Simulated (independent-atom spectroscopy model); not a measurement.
# X-ray reflectivity of Rh / GaAs

Simulated: specular X-ray reflectivity by Parratt recursion with Névot-Croce roughness and Henke factors; no beam divergence or background; θ is the grazing angle of incidence, not 2θ. Photon energy 6930.3 eV; layers from the top.

| layer | density (g/cm³) | thickness (nm) | roughness of its top (nm) |
| --- | --- | --- | --- |
| Rh | 10.89 | 1.76 | 0.59 |
| GaAs | 5.32 | substrate | 0.33 |

| θ (°) | log₁₀ R |
| --- | --- |
| 0.1 | -0.02 |
| 0.15 | -0.03 |
| 0.2 | -0.04 |
| 0.25 | -0.06 |
| 0.3 | -0.08 |
| 0.35 | -0.16 |
| 0.4 | -0.67 |
| 0.45 | -0.94 |
| 0.5 | -1.14 |
| 0.55 | -1.29 |
| 0.6 | -1.42 |
| 0.65 | -1.54 |
| 0.7 | -1.64 |
| 0.75 | -1.74 |
| 0.8 | -1.83 |
| 0.85 | -1.92 |
| 0.9 | -2.01 |
| 0.95 | -2.09 |
| 1 | -2.17 |
| 1.05 | -2.25 |
| 1.1 | -2.33 |
| 1.15 | -2.41 |
| 1.2 | -2.49 |
| 1.25 | -2.57 |
| 1.3 | -2.64 |
| 1.35 | -2.72 |
| 1.4 | -2.80 |
| 1.45 | -2.88 |
| 1.5 | -2.97 |
| 1.55 | -3.05 |
| 1.6 | -3.13 |
| 1.65 | -3.22 |
| 1.7 | -3.30 |
| 1.75 | -3.39 |
| 1.8 | -3.48 |
| 1.85 | -3.57 |
| 1.9 | -3.67 |
| 1.95 | -3.76 |
| 2 | -3.86 |
| 2.05 | -3.96 |
| 2.1 | -4.07 |
| 2.15 | -4.17 |
| 2.2 | -4.28 |
| 2.25 | -4.40 |
| 2.3 | -4.51 |
| 2.35 | -4.63 |
| 2.4 | -4.75 |
| 2.45 | -4.88 |
| 2.5 | -5.00 |
| 2.55 | -5.13 |
| 2.6 | -5.25 |
| 2.65 | -5.37 |
| 2.7 | -5.48 |
| 2.75 | -5.58 |
| 2.8 | -5.67 |
| 2.85 | -5.73 |
| 2.9 | -5.78 |
| 2.95 | -5.82 |
| 3 | -5.84 |
| 3.05 | -5.86 |

The reflectivity stays below one half from 0.4° on. Away from its ends the grid shows no minima deeper than 0.02 in log₁₀ R, and log₁₀ R is -5.9 at 3.05°.
